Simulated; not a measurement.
MgAl2O4 (spinel), relaxed with PBE (plane waves, PAW): a = 8.169 Å, b = 8.169 Å, c = 8.169 Å, α = 90.00°, β = 90.00°, γ = 90.00°.

```
Item                             Value
-------------------------------  -----
gap (eV)                          5.12
ΔH_f (eV/atom)                   -2.94
B₀ by P(V) fit (GPa)               181
electron conductivity mass (mₑ)   0.37
```

The same phase is relaxed and computed with r²SCAN in the same code. What are the cell and these values now?

a = b = c = 8.0841 Å, α = β = γ = 90.00°.

gap (eV): 6.20
ΔH_f (eV/atom): -3.23
B₀ by P(V) fit (GPa): 201
electron conductivity mass (mₑ): 0.39

All cells were relaxed under the symmetry of their starts (and spin orders); stability against distortions was not tested throughout.

Potentials: the later of the program's two PAW sets.

The program is a plane-wave DFT code.

Formation energies count from the lowest solids of the elements computed at the same level, not from gases.
